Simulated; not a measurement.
Ag:
```
CELL_PARAMETERS angstrom
      0.00000     3.81761     3.81761
      3.81761     0.00000     3.81761
      3.81761     3.81761     0.00000
ATOMIC_POSITIONS crystal
  Ag 0.75000 0.75000 0.75000
  Ag 0.50000 0.50000 0.50000
  Ag 0.12500 0.62500 0.12500
  Ag 0.12500 0.12500 0.12500
  Ag 0.62500 0.12500 0.12500
  Ag 0.12500 0.12500 0.62500
```

Relaxed with r²SCAN. Special points in fractions of this cell's reciprocal vectors: Γ (0.000, 0.000, 0.000); X (0.500, 0.000, 0.500); U (0.625, 0.250, 0.625); K (0.375, 0.375, 0.750); L (0.500, 0.500, 0.500); W (0.500, 0.250, 0.750).

**Question.** List the band energies nearest the Fermi level at these points for DFT-r²SCAN with PAW potentials.

**Answer.** In eV from the Fermi level of a 9×9×9 k-mesh (15.67 eV on the program's own scale; a 14×14×14 mesh puts it at 15.59 eV, which would raise all the levels below alike); about four levels below and three above (degenerate sets whole), none deeper than 8.9 eV; points with the same levels are listed once.

| k | below | above |
|---|---|---|
| Γ | -3.44 -3.44 -2.74 -2.74 -2.74 | 0.49 1.94 1.94 1.94 |
| X | -3.59 -3.59 -3.03 -3.03 | 0.07 0.07 0.42 0.42 |
| U | -3.40 -2.74 -2.74 -2.27 | 0.44 0.56 3.63 |
| L | -3.57 -3.57 -3.37 -3.37 -2.74 | 0.67 1.64 1.64 |
| W | -2.41 -2.41 -1.95 -1.95 | 3.44 3.44 4.56 4.56 |

Space group Fd-3m. The start of the workflow was typed in or built on a structure type; neither database checked (COD, Materials Project) lists it. It is not the phase usual at ambient conditions (space group No. 225). The r²SCAN relaxation kept the symmetry of its start; whether a distortion lowers the energy is not shown. The run is not spin-polarised. Spin–orbit coupling is left out wherever it is not named.

Potentials: the later of the program's two PAW sets.
